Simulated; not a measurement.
A generated cell, not matched to a known phase here, of CaB₂: P6/mmm (No. 191), hP3; a = b = 3.2198 Å, c = 4.0697 Å, α = β = 90.00°, γ = 120.00°; Ca 1a (0.000, 0.000, 0.000); B 2d (0.333, 0.667, 0.500). These are PBE (plane waves to 420 eV, PAW, scalar-relativistic) values and carry that method's errors. Element references, the lowest calculated here: Ca (Fm-3m), B (R-3m).

Total energies (eV/atom, σ → 0; comparable only within this code, potentials and settings):

| phase | E (eV/atom) |
|---|---|
| CaB2 (P6/mmm) | -709.707 |
| Ca (Fm-3m) | -1816.862 |
| B (R-3m) | -155.916 |

### Question
What is the formation energy of this P6/mmm form of CaB2 from the elements?

### Answer
E_f = -709.707 − [1 × (-1816.862) + 2 × (-155.916)] / 3 = -0.14 eV/atom (-0.4 eV per formula unit).

A lower structure of this composition may exist.

Static energies, no anion corrections, no zero-point energy. Values are rounded to 0.01 eV/atom. Not shown to be the ambient phase of their composition (a lower form may be missing, and a cell relaxed within its start's symmetry can be a saddle point): CaB2 (P6/mmm). The compounds carry no spin polarisation.
